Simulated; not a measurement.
The start is a relaxed ZnAu cell displaced along its unstable phonon at q = (½, ½, 0) of its primitive reciprocal cell (54i cm⁻¹), largest move 0.15 Å. Cell shape, volume and atoms are optimised at zero target pressure with PBE (plane waves to 420 eV, PAW, scalar-relativistic). First-step values are on the input's coarse k-mesh.

Input (later rounds restart from its end on a renewed k-mesh):
Input:
```yaml
crystal:
  lattice:
    - [0, 5.2938723818, 5.2938723818]
    - [2.6469361909, 2.6469361909, 5.2938723818]
    - [2.6469361909, 2.6469361909, 0]
  atoms:
    - { symbol: Au, position: [0, 0.0233795498, -0.0233795498] }
    - { symbol: Au, position: [0.5, -0.0233795498, 0.0233795498] }
    - { symbol: Zn, position: [0, 0.528334646, 0.471665354] }
    - { symbol: Zn, position: [0.5, 0.471665354, 0.528334646] }
basis: { ecutwfc: 420, ecutrho_ratio: 4, xc_grid: 2, fft_grid_basis: typed }
kpoints: { mp_grid: { grid: [11, 11, 11] } }
hamiltonian:
  xc: pbe
  dispersion: none
  pseudopotentials: { kind: paw }
scf: { occupations: { method: fermi_dirac, width: 0.05 } }
relax: { f_tol: 0.01, max_steps: 100, cell: { stress_tol: 0.02 } }
output: { forces: true, stress: true }
```

### Question
Which atoms feel the largest initial force, and how large is it?

### Answer
0.25 eV/Å, on Au1, Au2 (atoms numbered as listed).

### Question
How does the volume per atom move from start to end?

### Answer
-9.5 %, from 18.55 to 16.78 Å³/atom.

### Question
Is the parent structure recovered?

### Answer
It does not go back: it reaches P4/nmm (No. 129), AFLOW prototype AB_tP4_129_c_c (B11, as in TiCu), 0.11 eV/atom below the parent.

### Question
How do the shortest distances between atoms change?

### Answer
The closest pairs of elements (up to four, under 3.6 Å), start → end: Au–Zn 2.62 → 2.66 Å; Zn–Zn 3.54 → 2.92 Å; Au–Au 3.57 → 3.02 Å.

### Question
What band gap does the relaxed structure have at this level?

### Answer
Zero (metallic).

### Question
What does it relax into? Give the structure.

### Answer

Space group P4/nmm, origin choice 1 (No. 129); a = b = 3.497 Å, c = 5.489 Å, α = β = γ = 90.00°

```tsv
atom	site	symmetry	x	y	z
Au	2c	4mm	0.0000	0.5000	0.1572
Zn	2c	4mm	0.5000	0.0000	0.3582
```

Final values are on a 13×13×9 k-mesh of the relaxed cell. No spin polarisation in the result.

The run could not lose the symmetry of its start, so the end can be a saddle point.

The relaxed structure here is a generated cell of ZnAu: the first start was made by placing the elements on the sites of a structure type, and the end was not matched to a known phase here, so it may be hypothetical. Known forms of ZnAu include space group No. 221.
